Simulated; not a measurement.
## Calculated gradients around a point defect for Si3N4 with carbon replacing N

Defect: carbon replacing N, cell charge -1, 42 atoms; a supercell of Si3N4 (space group P6_3/m) built from an entry of the Crystallography Open Database (COD), with the ions relaxed around the defect (PBE).

Space group P-6 (No. 174); a = 7.6170, c = 8.7402 Å, γ = 120.00°.

| site | Wyckoff | site symmetry | x | y | z |
| --- | --- | --- | --- | --- | --- |
| Si1 | 3j | m.. | 0.1748 | 0.7689 | 0.0000 |
| Si2 | 6l | 1 | 0.1736 | 0.7669 | 0.3328 |
| Si4 | 6l | 1 | 0.4057 | 0.1733 | 0.1668 |
| Si5 | 3k | m.. | 0.4063 | 0.1730 | 0.5000 |
| C | 1c | -6.. | 0.3333 | 0.6667 | 0.0000 |
| N20 | 2h | 3.. | 0.3333 | 0.6667 | 0.3380 |
| N22 | 2i | 3.. | 0.6667 | 0.3333 | 0.1675 |
| N23 | 1f | -6.. | 0.6667 | 0.3333 | 0.5000 |
| N25 | 3j | m.. | 0.3276 | 0.0339 | 0.0000 |
| N26 | 6l | 1 | 0.3333 | 0.0287 | 0.3339 |
| N28 | 6l | 1 | 0.2946 | 0.3224 | 0.1687 |
| N29 | 3k | m.. | 0.2974 | 0.3264 | 0.5000 |

One atom of each set is listed.

The numbers come from a DFT calculation (PBE, plane waves and PAW (field gradients read without the response of the frozen cores, which leaves them typically 4 to 6 % off), scalar-relativistic, 420 eV cutoff, Γ-centred 4×4×3 k-points, Fermi–Dirac smearing 0.01 eV, cell charge -1).

C_Q = eQV_zz/h, which is 24.18 MHz for Q = 1 b and V_zz = 10²¹ V/m²; η = (V_xx − V_yy)/V_zz.

Moments used: Q(14N) = 20.44 mb. A dash for C_Q marks nuclei without such a moment.

Problem. What gradients do the nuclei at and around the defect feel?

Solution. The run is not spin-polarised.

```
site  atoms alike  distance (Å)  to the next image (Å)  V_zz (10²¹ V/m²)     η  C_Q (MHz)
   C            1          0.00                   7.62             -1.40  0.00          –
 Si1            3          1.73                   6.06             -5.02  0.34          –
 N25            3          2.82                   4.80             -5.18  0.20      -2.56
 N28            6          2.89                   5.36             -4.96  0.15      -2.45
 N20            2          2.95                   5.79             -5.59  0.00      -2.76
 Si2            6          3.38                   6.08              1.16  0.92          –
 Si4            6          3.90                   4.32              0.91  0.44          –
 N26            6          4.02                   5.67             -5.19  0.09      -2.57
 N22            2          4.63                   4.63             -5.18  0.00      -2.56
 Si5            3          5.67                   5.67              0.79  0.04          –
 N23            1          6.20                   6.20             -5.18  0.00      -2.56
```

The nearest sites are listed, then the nearest (where missing) and the farthest of each element: 11 of 12 sites, with |V_zz| up to 5.12 on the others.

In the pure host the sites of N and Si aren't cubic and carry a gradient already, which isn't given here, so their values aren't the defect's effect alone.

The impurity has 3 Si at 1.73 Å.

The defect repeats with the cell of 42 atoms, so it feels its images. Si4, N22, Si5 and N23 lie about as near to a second image as to the first, so V_zz and η there (zeros too) aren't those beside a lone defect. The relaxation keeps the site symmetry -6 of the start, so the impurity can't leave its site; a start off the site could end lower. A uniform background compensates the cell's charge. Where η is near 1 the sign of V_zz means little.

Time and hardware: the run behind this (42 atoms in its input) took 28 s on 4 threads of Intel Xeon 6975P-C (Granite Rapids), with a peak memory of 1.8 GiB. Launch command: `dft run input.yaml --threads 4 --pin off --max-ram 8192MiB --backend cpu --events-out ev --progress --plain --runs-dir out`. The machine was shared, so the time is rough. The program was a development build.
